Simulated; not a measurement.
BaO2:
Space group I4/mmm (No. 139); a = b = 3.7736 Å, c = 6.7546 Å, α = β = γ = 90.00°

```json
[
 {"atom": "Ba", "site": "2a", "symmetry": "4/mmm", "x": "0.0000", "y": "0.0000", "z": "0.0000"},
 {"atom": "O", "site": "4e", "symmetry": "4mm", "x": "0.0000", "y": "0.0000", "z": "0.3912"}
]
```
(The calculation used a cell of 3 atoms; values per cell refer to that cell.)

Relaxed at zero pressure with plane-wave PAW PBEsol.

Question: The volume is lowered by 3 % and shape and atoms relax at that volume. What pressure results, and how do the axes share the change?

Answer: 2.6 GPa; a -1.0 %, b -1.0 %, c -1.1 %; the energy rises by 4 meV/atom.

Question: The gap sampled on the k-mesh is 2.06 eV before. And after?

Answer: 2.05 eV.

Question: Give the new structure.

Answer: 
Space group I4/mmm (No. 139); a = b = 3.738 Å, c = 6.679 Å, α = β = γ = 90.00°

| atom | site | symmetry | x | y | z |
|---|---|---|---|---|---|
| Ba | 2a | 4/mmm | 0.0000 | 0.0000 | 0.0000 |
| O | 4e | 4mm | 0.0000 | 0.0000 | 0.3903 |

The phase is kept; no other phase was compared at this pressure.

The first step of the workflow began from a Materials Project structure, measured or hypothetical; the Crystallography Open Database files this formula in space group No. 139, but the cells were not matched. Its standing as an ambient phase is unchecked. The PBEsol relaxation kept the symmetry of its start; its stability against distortions is not shown here. Scalar-relativistic: spin–orbit coupling is off unless named, which matters more the heavier the elements.

Potentials: the later of the program's two PAW sets.
